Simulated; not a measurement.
Input:

Input:
```yaml
crystal:
  lattice:
    - [3.4587342757, 0.0, 0.0]
    - [-1.7293671379, 2.9953517477, 0.0]
    - [0.0, 0.0, 7.4815589656]
  atoms:
    - { symbol: B, position: [0.0, 0.5, 0.3333333333] }
    - { symbol: B, position: [0.5, 0.5, 0.6666666667] }
    - { symbol: B, position: [0.5, 0.0, 0.0] }
    - { symbol: As, position: [0.0, 0.5, 0.8333333333] }
    - { symbol: As, position: [0.5, 0.5, 0.1666666667] }
    - { symbol: As, position: [0.5, 0.0, 0.5] }
kpoints:
  mp_grid: { grid: [9, 9, 4] }
  band_path:
    path:
      - [[0.0, 0.0, 0.0], [0.5, 0.0, 0.0], [0.3333333333, 0.3333333333, 0.0], [0.0, 0.0, 0.0], [0.0, 0.0, 0.5], [0.5, 0.0, 0.5], [0.3333333333, 0.3333333333, 0.5], [0.0, 0.0, 0.5]]  # Γ-M-K-Γ-A-L-H-A
      - [[0.5, 0.0, 0.5], [0.5, 0.0, 0.0]]  # L-M
      - [[0.3333333333, 0.3333333333, 0.5], [0.3333333333, 0.3333333333, 0.0]]  # H-K
      - [VBM, CBM]
    npoints: 12
basis: { xc_grid: 2 }
hamiltonian:
  xc: pbe
  pseudopotentials: { kind: paw }
scf:
  n_extra_bands: 12
  convergence: { dr2_threshold: 0.0000000001 }
  occupations: { method: fixed }
checkpoint: { write: static.run }
output:
  forces: true
  stress: true
  eigenvalues: true
  cutoff_correction: 700 eV
  dos:
    e_range: [-15.0, 12.0]
    de: 0.05
    nscf_kmesh: { grid: [14, 14, 6] }
    projected: { site_lists: { cell: [As, B] } }
```

Output (shortened):

```
Pseudopotential: B, paw, valence charge 3
Pseudopotential: As, paw, valence charge 15
Functional definition: PBE
Crystal: 6 atoms, lattice volume = 77.510 Å³
Basis set: ecut = 420 eV, 1531 PW (Γ), exchange–correlation on 48×48×108 points (8 copies of the dense FFT grid, shifted against one another)
Bands: 39, of which v1, the nominal top of the filled ones, is band 27 counted from 1 (26 counted from 0)
Symmetry: 12 space group operations
Space group: P6422 (ITA 181), of the structure as read, at distance tolerance 4.3e-5 Å
k-points: 36 of 324 (time reversal used)
SCF iter   1: F=—  HF=-15033.636766 eV  |F-HF|=—  |Δ(HF+E_count)|=         —  Δρ=3.37e-3  dr2=8.66e-3  ethr=1.77e-3  ⟨swp⟩=4.6  Hψ=4827  notcnv=0  defer=337
preconditioner: auto → Resta (q_TF=auto, 2.569 Å⁻¹)
SCF iter   2: F=—  HF=-15033.635431 eV  |F-HF|=—  |Δ(HF+E_count)|=   1.34e-3  Δρ=1.68e-3  dr2=1.65e-3  ethr=1.60e-5  ⟨swp⟩=3.0  Hψ=2738  notcnv=0  defer=358
SCF iter   3: F=—  HF=-15033.635580 eV  |F-HF|=—  |Δ(HF+E_count)|=   1.49e-4  Δρ=6.26e-4  dr2=2.93e-4  ethr=3.06e-6  ⟨swp⟩=2.0  Hψ=2256  notcnv=0  defer=358
SCF iter   4: F=—  HF=-15033.635544 eV  |F-HF|=—  |Δ(HF+E_count)|=   3.57e-5  Δρ=1.89e-4  dr2=2.61e-5  ethr=5.43e-7  ⟨swp⟩=2.0  Hψ=2244  notcnv=0  defer=321
SCF iter   5: F=—  HF=-15033.635563 eV  |F-HF|=—  |Δ(HF+E_count)|=   1.90e-5  Δρ=3.56e-5  dr2=6.53e-7  ethr=4.84e-8  ⟨swp⟩=2.0  Hψ=2111  notcnv=0  defer=194
SCF iter   6: F=—  HF=-15033.635564 eV  |F-HF|=—  |Δ(HF+E_count)|=   4.44e-7  Δρ=5.44e-6  dr2=1.90e-8  ethr=1.21e-9  ⟨swp⟩=2.0  Hψ=2182  notcnv=0  defer=194
SCF iter   7: F=—  HF=-15033.635564 eV  |F-HF|=—  |Δ(HF+E_count)|=   2.29e-8  Δρ=8.15e-7  dr2=4.63e-10  ethr=3.52e-11  ⟨swp⟩=2.0  Hψ=2182  notcnv=0  defer=194
SCF iter   8: F=-15033.635564 eV  HF=-15033.635564 eV  |F-HF|=1.82e-11  |Δ(HF+E_count)|=  1.78e-10  Δρ=1.45e-7  dr2=1.23e-11  ethr=1.00e-12  ⟨swp⟩=9.2  Hψ=6970  notcnv=0
SCF 1 converged in 8 iterations: F = -15033.635564 eV  dr2 = 1.23e-11
NSCF: frozen V_eff on 28 k-points
NSCF: frozen V_eff on 28 k-points
NSCF: frozen V_eff on 28 k-points
NSCF: frozen V_eff on 17 k-points
NSCF: frozen V_eff on 12 k-points
NSCF: frozen V_eff on 8 k-points
NSCF: frozen V_eff on 8 k-points
NSCF: frozen V_eff on 8 k-points
NSCF: frozen V_eff on 8 k-points
NSCF: frozen V_eff on 124 k-points
NSCF: frozen V_eff on 96 k-points
SCF converged after 8 iterations
Free energy (F): -15033.635564 eV
Harris-Foulkes:  -15033.635564 eV  (|F-HF|=1.82e-11)
Internal energy: -15033.635564 eV  (E = F + TS)
E sigma→0 (E₀):  -15033.635564 eV
Estimated correction to a cutoff of 700 eV: -0.006954 eV
Fermi energy:    12.417450 eV
--- Per-component energies (eV) ---
  E_band       = -585.955011
  E_kinetic    = 449.483217
  E_local      = -4833.404149  (includes V_loc(G=0)·N_el)
  E_nonlocal   = -1972.806107
  E_hartree    = 2719.841635
  E_xc         = -332.595116
  E_vxc        = -350.852901  (∫ρ·V_xc dr)
  E_paw        = -5745.013379  (= ΣΔE_a)
  E_vpaw       = 681.941842  (= ΣTr[D̂ρ^β])
  E_aug_tail   = 0.000015  (compensation charges beyond the density's cutoff)
  E_ewald      = -5319.141678
  E_smearing   =  0.000000  (= −TS)
  E_closure    = 0.000000  (closes the sum)
  Σ components = -15033.635564   (vs F -15033.635564, Δ=0.00e0)
  [band-id]    e_kinetic+e_local+e_nonlocal+2·e_hartree+e_vxc+e_vpaw+e_augmentation_tail = -585.954814   (vs E_band -585.955011, Δ=1.97e-4)
--- Forces (eV/Å), atoms counted from 1 ---
  atom   1  B      0.00000000     0.00000000     0.00000000
  atom   2  B      0.00000000     0.00000000     0.00000000
  atom   3  B      0.00000000     0.00000000     0.00000000
  atom   4  As     0.00000000     0.00000000     0.00000000
  atom   5  As     0.00000000     0.00000000     0.00000000
  atom   6  As     0.00000000     0.00000000     0.00000000
  max |Σ_I F_I| component: 1.46e-17 eV/Å
--- Stress (GPa, compression-positive) ---
        0.001871       0.000000       0.000000
        0.000000       0.001871       0.000000
        0.000000       0.000000       0.003577
  P = ⅓ Tr σ = 0.0024 GPa (0.024 kbar)
--- Band table (eV; the first three rows and the last of 36) ---
  k-point 0: bands = ["-23.9746", "-23.9746", "-23.9567", "-23.9567", "-23.9562", "-23.9536", "-23.9455", "-23.9423", "-23.9423", "-23.9421", "-23.9420", "-23.9412", "-23.9412", "-23.9369", "-23.9369", "-3.7162", "-1.3573", "-1.3573", "5.9523", "5.9523", …
  k-point 1: bands = ["-23.9809", "-23.9660", "-23.9571", "-23.9564", "-23.9556", "-23.9539", "-23.9467", "-23.9443", "-23.9442", "-23.9424", "-23.9410", "-23.9408", "-23.9393", "-23.9389", "-23.9350", "-3.5655", "-2.3722", "-0.1492", "4.0419", "8.0343", …
  k-point 2: bands = ["-23.9833", "-23.9579", "-23.9579", "-23.9569", "-23.9569", "-23.9549", "-23.9469", "-23.9469", "-23.9452", "-23.9415", "-23.9415", "-23.9404", "-23.9404", "-23.9380", "-23.9343", "-3.1151", "-3.1151", "0.6859", "2.9634", "8.7366", …
  k-point 35: bands = ["-23.9737", "-23.9737", "-23.9680", "-23.9549", "-23.9529", "-23.9529", "-23.9414", "-23.9409", "-23.9409", "-23.9373", "-23.9373", "-23.9373", "-23.9354", "-23.9341", "-23.9341", "-0.1967", "0.4795", "0.4795", "2.7130", "4.7201", …
```

Cost: about 40 core-seconds (a rough figure) on shared cores.

Space group P6_422. The start of the workflow was typed in or built on a structure type; neither database checked (COD, Materials Project) lists it. It is not the phase usual at ambient conditions (space group No. 216). Symmetry was held in the PBE relaxation; its stability against distortions is not shown here. Its formation energy is positive at this level, so the cell may be metastable or incomplete. Scalar-relativistic: spin–orbit coupling is off unless named, which matters more the heavier the elements.

Potentials: the later of the program's two PAW sets.

The program is a plane-wave DFT code.
